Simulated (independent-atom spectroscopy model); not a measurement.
**X-ray reflectivity of CoSi₂ / MgO**

Calculated: specular X-ray reflectivity by Parratt recursion with Névot-Croce roughness and Henke factors; no beam divergence or background; θ is the grazing angle of incidence, not 2θ. Photon energy 17479.3 eV; layers from the top.

```
layer  density (g/cm³)  thickness (nm)  roughness of its top (nm)
CoSi₂             4.73            5.61                       0.59
  MgO             3.58       substrate                       0.54
```

(θ (°), log₁₀ R): (0.100, -0.02), (0.150, -0.77), (0.200, -1.38), (0.250, -1.90), (0.300, -2.44), (0.350, -2.99), (0.400, -3.39), (0.450, -3.52), (0.500, -3.60), (0.550, -3.75), (0.600, -4.01), (0.650, -4.37), (0.700, -4.80), (0.750, -5.13), (0.800, -5.19), (0.850, -5.22), (0.900, -5.35), (0.950, -5.58), (1.000, -5.93), (1.050, -6.40), (1.100, -6.80), (1.150, -6.88), (1.200, -6.87), (1.250, -6.98), (1.300, -7.21), (1.350, -7.58), (1.400, -8.10), (1.450, -8.67), (1.500, -8.79), (1.550, -8.73), (1.600, -8.81)

The reflectivity stays below one half from 0.15° on. Away from its ends the grid shows 1 minimum deeper than 0.02 in log₁₀ R, and log₁₀ R is -8.8 at 1.6°.
